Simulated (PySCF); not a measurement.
A molecule has these computed properties:

| Quantity | Value |
|---|---|
| orbital gap (ωB97X/def2-TZVP, PySCF; gas phase, geometry ωB97X-D3(BJ)/def2-SVP) | 10.31 eV |
| orbital gap (PBE/def2-TZVP, PySCF; gas phase, geometry ωB97X-D3(BJ)/def2-SVP) | 4.07 eV |
| dipole moment (PBE/def2-TZVP, PySCF; gas phase, geometry ωB97X-D3(BJ)/def2-SVP) | 1.27 D |
| highest occupied level (PBE/def2-TZVP, PySCF; gas phase, geometry ωB97X-D3(BJ)/def2-SVP) | -5.07 eV |
| dipole moment (ωB97X/def2-TZVP, PySCF; gas phase, geometry ωB97X-D3(BJ)/def2-SVP) | 1.59 D |
| mean static polarisability (ωB97X/def2-TZVP, PySCF; gas phase, geometry ωB97X-D3(BJ)/def2-SVP) | 77.9 bohr³ |
| mean static polarisability (PBE/def2-TZVP, PySCF; gas phase, geometry ωB97X-D3(BJ)/def2-SVP) | 81.7 bohr³ |
| highest occupied level (ωB97X/def2-TZVP, PySCF; gas phase, geometry ωB97X-D3(BJ)/def2-SVP) | -8.49 eV |

Task: Which substance is it?
A) C4H7FSi (SMILES C=C=C[Si@H](C)F)
B) Br4Si (SMILES Br[Si](Br)(Br)Br)
C) C4H7FSi (SMILES F[C@@H]1CC=C1[SiH3])
D) C4H8OSi (SMILES C/C=C1/OC[SiH2]1)

Result: D, C4H8OSi (SMILES C/C=C1/OC[SiH2]1). The others differ: Br4Si (SMILES Br[Si](Br)(Br)Br) has dipole moment 0.00 D (PBE/def2-TZVP, PySCF) and highest occupied level -7.39 eV (PBE/def2-TZVP, PySCF); C4H7FSi (SMILES C=C=C[Si@H](C)F) has highest occupied level -6.46 eV (PBE/def2-TZVP, PySCF; gas phase, geometry PBE0-D3(BJ)/def2-SVP) and orbital gap 4.93 eV (PBE/def2-TZVP, PySCF; gas phase, geometry PBE0-D3(BJ)/def2-SVP); C4H7FSi (SMILES F[C@@H]1CC=C1[SiH3]) has highest occupied level -6.62 eV (PBE/def2-TZVP, PySCF; gas phase, geometry TPSSh-D3(BJ)/def2-SVP) and orbital gap 4.90 eV (PBE/def2-TZVP, PySCF; gas phase, geometry TPSSh-D3(BJ)/def2-SVP).
